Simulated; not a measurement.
GdGa2:
```
CELL_PARAMETERS angstrom
      4.19654     0.00000     0.00000
     -2.09827     3.63431     0.00000
      0.00000     0.00000     4.18407
ATOMIC_POSITIONS crystal
  Gd 0.00000 0.00000 0.00000
  Ga 0.33333 0.66667 0.50000
  Ga 0.66667 0.33333 0.50000
```
Starting moments (μB, in the order of the atoms Gd Ga Ga): 7.4 0.0 0.0.

Relaxed with r²SCAN. Special points in fractions of this cell's reciprocal vectors: Γ (0.000, 0.000, 0.000); M (0.500, 0.000, 0.000); K (0.333, 0.333, 0.000); A (0.000, 0.000, 0.500); L (0.500, 0.000, 0.500); H (0.333, 0.333, 0.500).

List the band energies nearest the Fermi level at these points for r²SCAN (plane waves, PAW).

In eV from the Fermi level; about four levels below and three above (degenerate sets whole), none deeper than 8.9 eV; points with the same levels are listed once.

| k | below | above |
|---|---|---|
| Γ ↑ | -0.99 -0.99 -0.59 -0.16 | 1.53 2.91 2.91 |
| M ↑ | -5.44 -1.27 -1.09 -0.94 | 2.45 3.54 3.62 |
| K ↑ | -5.44 -5.44 -5.44 -4.42 | 0.03 0.03 2.25 2.25 |
| A ↑ | -5.46 -5.46 -5.43 -4.77 | 0.61 0.61 0.91 0.91 |
| L ↑ | -5.14 -2.40 -2.02 -1.50 | 2.32 3.84 3.89 |
| H ↑ | -5.42 -5.42 -2.87 -1.48 -1.48 | 3.11 3.95 4.07 4.07 |
| Γ ↓ | -0.72 -0.72 -0.33 | 0.35 0.77 1.51 1.51 |
| M ↓ | -6.68 -1.38 -0.58 -0.38 | 1.35 1.56 1.63 |
| K ↓ | -6.68 -6.68 -4.08 | 0.33 0.33 1.49 1.49 |
| A ↓ | -4.32 | 0.27 0.27 1.30 1.30 |
| L ↓ | -5.49 -2.21 -1.48 -1.10 | 1.38 1.64 1.66 |
| H ↓ | -6.78 -6.78 -2.59 -1.00 -1.00 | 1.58 1.62 1.64 1.64 |

Space group P6/mmm. The workflow started from an entry of the Crystallography Open Database (COD). Its standing as an ambient phase is unchecked. The cell was relaxed with r²SCAN under the symmetry of its start; its stability against distortions is not shown here. Spin order of the final state: ferromagnetic, the only order run, not a proven ground state. The cell computed holds one magnetic atom, so no antiferromagnetic order was within reach. The 4f shell is in the valence, and the state reached may lie above the lowest one. Other orbital occupations within this spin state were not tried. No Hubbard U is applied. Scalar-relativistic: spin–orbit coupling is off unless named, which matters more the heavier the elements.

Potentials: the later of the program's two PAW sets.
